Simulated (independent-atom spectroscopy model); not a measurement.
Calculated core-loss signals from Born partial cross sections, each subshell integrated from its own tabulated edge; fine structure, white lines and giant resonances are missing. Listed are K, p, d and f edges from 35 to 3200 eV; where a pair is split by more than 0.35 of the window only the lower edge is given, and overlap of windows is ignored. Conditions: 300 keV beam, collection semi-angle 10 mrad, window 50 eV.

Question: Which composition gives this spectrum?

| edge (eV) | relative intensity |
| --- | --- |
| 55 | 100.0 |
| 161 | 7.3 |
| 532 | 1.4 |
| 685 | 1.5 |
| 1434 | 0.25 |

In this model the signal per atom, relative to the largest, is 1.00 for the peak at 55, 0.0136 for the peak at 532, 0.00764 for the peak at 685.

A. Se₂O₂F
B. Se₂O₃F₄
C. SeOF₂
D. Se₂O₃F

Answer: C. Assignments: 55 Se M4,5, 161 Se M2,3, 532 O K, 685 F K, 1434 Se L3. Intensity over signal per atom gives Se 100.0/1.00 ≈ 100, O 1.4/0.0136 ≈ 100, F 1.5/0.00764 ≈ 200, in the ratio 1 : 1 : 2.
